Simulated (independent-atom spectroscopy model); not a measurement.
# X-ray reflectivity of Nb₂O₅ / TiO₂ / CuO / NbN / SiO₂

Calculated: specular X-ray reflectivity by Parratt recursion with Névot-Croce roughness and Henke factors; no beam divergence or background; θ is the grazing angle of incidence, not 2θ. Photon energy 6930.3 eV; layers from the top.

```
layer  density (g/cm³)  thickness (nm)  roughness of its top (nm)
Nb₂O₅              4.3            1.59                       0.11
 TiO₂             3.81            4.43                       0.21
  CuO             6.31            24.6                       0.38
  NbN              7.4            37.7                        0.9
 SiO₂              2.2       substrate                       0.88
```

(θ (°), log₁₀ R): (0.070, -0.01), (0.090, -0.01), (0.110, -0.02), (0.130, -0.02), (0.150, -0.02), (0.170, -0.03), (0.190, -0.03), (0.210, -0.04), (0.230, -0.04), (0.250, -0.05), (0.270, -0.05), (0.290, -0.06), (0.310, -0.07), (0.330, -0.08), (0.350, -0.10), (0.370, -0.13), (0.390, -0.19), (0.410, -0.50), (0.430, -1.00), (0.450, -1.14), (0.470, -1.60), (0.490, -2.03), (0.510, -3.11), (0.530, -1.89), (0.550, -2.31), (0.570, -2.23), (0.590, -2.29), (0.610, -2.44), (0.630, -1.74), (0.650, -2.04), (0.670, -2.87), (0.690, -2.06), (0.710, -2.38), (0.730, -2.51), (0.750, -1.91), (0.770, -2.03), (0.790, -2.56), (0.810, -2.19), (0.830, -2.18), (0.850, -2.84)

The reflectivity stays below one half from 0.41° on. Away from its ends the grid shows 6 minima deeper than 0.02 in log₁₀ R, and log₁₀ R is -2.8 at 0.85°. Above the critical angle this step would barely resolve the fastest fringes.
